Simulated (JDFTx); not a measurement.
An input for JDFTx (a modified build) (HfSi(010), linear PCM (GLSSA13), water, 0.5 M NaCl; bohr, hartree) and the course of its log:

```
lattice \
  7.1209226746 0.0000000000 0.0000000000 \
  0.0000000000 12.9680565576 0.0000000000 \
  0.0000000000 0.0000000000 47.2431531156
coords-type Lattice
ion Hf 0.7500000000 0.3248600000 -0.1307137020 0
ion Hf 0.2500000000 0.6751400000 -0.0782242980 0
ion Hf 0.2500000000 0.1751400000 -0.0262447020 0
ion Hf 0.7500000000 0.8248600000 0.0262447020 0
ion Hf 0.7500000000 0.3248600000 0.0782242980 0
ion Hf 0.2500000000 0.6751400000 0.1307137020 0
ion Si 0.2500000000 0.5548741935 -0.1781270631 0
ion Si 0.2500000000 0.0431200000 -0.1335385440 0
ion Si 0.7500000000 0.9568800000 -0.0753994560 0
ion Si 0.7500000000 0.4568800000 -0.0290695440 0
ion Si 0.2500000000 0.5431200000 0.0290695440 0
ion Si 0.2500000000 0.0431200000 0.0753994560 0
ion Si 0.7500000000 0.9568800000 0.1335385440 0
ion Si 0.7500000000 0.4451258065 0.1781270631 0
ion-species pseudo/hf_pbe_v1.upf
ion-species pseudo/si_pbe_v1.upf
elec-cutoff 20 100
elec-ex-corr gga-PBE
coulomb-interaction Slab 001
coulomb-truncation-embed 0 0 0
kpoint-folding 6 4 1
elec-smearing Fermi 0.01
elec-n-bands 72
electronic-scf nIterations 100 energyDiffThreshold 1e-08
fluid LinearPCM
pcm-variant GLSSA13
fluid-solvent H2O
fluid-cation Na+ 0.5
fluid-anion Cl- 0.5
fluid-minimize nIterations 400 knormThreshold 1e-12
wavefunction read vac.wfns
elec-initial-eigenvals vac.eigenvals
dump-name f0.$VAR
dump End State Ecomponents EigStats BandEigs Forces ElecDensity IonicPositions Fillings Kpoints Dtot FluidDebug BoundCharge FluidDensity
```

```
[one cycle in 5 is shown, and the last three; fluid-solver lines are left out]
	FillingsUpdate:  mu: -0.164240630  nElectrons: 104.000000
SCF: Cycle:  0   F: -330.629506398174499   dF: -2.037e-04   |Residual|: 1.066e-02   |deigs|: 5.066e-05
	FillingsUpdate:  mu: -0.159775206  nElectrons: 104.000000
SCF: Cycle:  5   F: -330.631888788033393   dF: -2.097e-04   |Residual|: 3.039e-03   |deigs|: 6.217e-04
	FillingsUpdate:  mu: -0.158836793  nElectrons: 104.000000
SCF: Cycle: 10   F: -330.632189551773990   dF: +1.018e-03   |Residual|: 3.622e-03   |deigs|: 2.599e-03
	FillingsUpdate:  mu: -0.154332200  nElectrons: 104.000000
SCF: Cycle: 15   F: -330.634544267006788   dF: +8.732e-04   |Residual|: 3.405e-03   |deigs|: 5.230e-03
	FillingsUpdate:  mu: -0.163438481  nElectrons: 104.000000
SCF: Cycle: 20   F: -330.630700180413271   dF: +5.185e-04   |Residual|: 9.592e-03   |deigs|: 5.844e-04
	FillingsUpdate:  mu: -0.158046596  nElectrons: 104.000000
SCF: Cycle: 25   F: -330.633203289168023   dF: -2.952e-04   |Residual|: 1.978e-03   |deigs|: 1.117e-03
	FillingsUpdate:  mu: -0.159922614  nElectrons: 104.000000
SCF: Cycle: 30   F: -330.631702833669578   dF: -8.482e-04   |Residual|: 6.402e-03   |deigs|: 1.591e-03
	FillingsUpdate:  mu: -0.151499145  nElectrons: 104.000000
SCF: Cycle: 35   F: -330.634946197303577   dF: -5.196e-04   |Residual|: 5.686e-03   |deigs|: 3.011e-03
	FillingsUpdate:  mu: -0.147380471  nElectrons: 104.000000
SCF: Cycle: 40   F: -330.635201555812728   dF: -1.037e-03   |Residual|: 8.473e-03   |deigs|: 1.732e-03
	FillingsUpdate:  mu: -0.151354126  nElectrons: 104.000000
SCF: Cycle: 45   F: -330.636015396835262   dF: +1.301e-04   |Residual|: 1.733e-03   |deigs|: 8.402e-04
	FillingsUpdate:  mu: -0.150644740  nElectrons: 104.000000
SCF: Cycle: 50   F: -330.636185006259780   dF: -2.382e-04   |Residual|: 1.819e-03   |deigs|: 1.003e-03
	FillingsUpdate:  mu: -0.144075983  nElectrons: 104.000000
SCF: Cycle: 55   F: -330.637321163287766   dF: -2.162e-04   |Residual|: 2.699e-03   |deigs|: 1.507e-03
	FillingsUpdate:  mu: -0.146909754  nElectrons: 104.000000
SCF: Cycle: 60   F: -330.636838094327572   dF: +1.211e-05   |Residual|: 1.274e-03   |deigs|: 2.584e-04
	FillingsUpdate:  mu: -0.147026327  nElectrons: 104.000000
SCF: Cycle: 65   F: -330.636821468034555   dF: +1.065e-06   |Residual|: 9.262e-04   |deigs|: 4.252e-06
	FillingsUpdate:  mu: -0.145168838  nElectrons: 104.000000
SCF: Cycle: 70   F: -330.637290330509984   dF: +2.985e-05   |Residual|: 1.408e-03   |deigs|: 1.294e-04
	FillingsUpdate:  mu: -0.144539397  nElectrons: 104.000000
SCF: Cycle: 75   F: -330.637421179020578   dF: -7.667e-05   |Residual|: 1.556e-03   |deigs|: 5.990e-04
	FillingsUpdate:  mu: -0.142314493  nElectrons: 104.000000
SCF: Cycle: 80   F: -330.637618872613302   dF: -7.456e-05   |Residual|: 1.701e-03   |deigs|: 1.300e-03
	FillingsUpdate:  mu: -0.142260668  nElectrons: 104.000000
SCF: Cycle: 85   F: -330.637612309999156   dF: -1.867e-05   |Residual|: 2.197e-03   |deigs|: 4.463e-04
	FillingsUpdate:  mu: -0.143137590  nElectrons: 104.000000
SCF: Cycle: 90   F: -330.637678893845759   dF: -1.645e-04   |Residual|: 9.176e-04   |deigs|: 7.785e-04
	FillingsUpdate:  mu: -0.142848200  nElectrons: 104.000000
SCF: Cycle: 95   F: -330.637748377380831   dF: +3.612e-05   |Residual|: 1.009e-03   |deigs|: 1.593e-04
	FillingsUpdate:  mu: -0.142637805  nElectrons: 104.000000
SCF: Cycle: 97   F: -330.637784740126165   dF: -8.670e-05   |Residual|: 1.028e-03   |deigs|: 2.576e-04
	FillingsUpdate:  mu: -0.142608238  nElectrons: 104.000000
SCF: Cycle: 98   F: -330.637803486248458   dF: -1.875e-05   |Residual|: 9.991e-04   |deigs|: 3.532e-05
	FillingsUpdate:  mu: -0.142897229  nElectrons: 104.000000
SCF: Cycle: 99   F: -330.637687616966844   dF: +1.159e-04   |Residual|: 9.928e-04   |deigs|: 3.040e-04
SCF: None of the convergence criteria satisfied after 100 iterations.
IonicMinimize: Iter:   0  F: -330.637687616966844  |grad|_K:  0.000e+00
IonicMinimize: Converged (|grad|_K<1.000000e-04).
```

This run gave no converged result. The electronic loop ended without meeting its threshold, so the last energy, levels and forces aren't results.
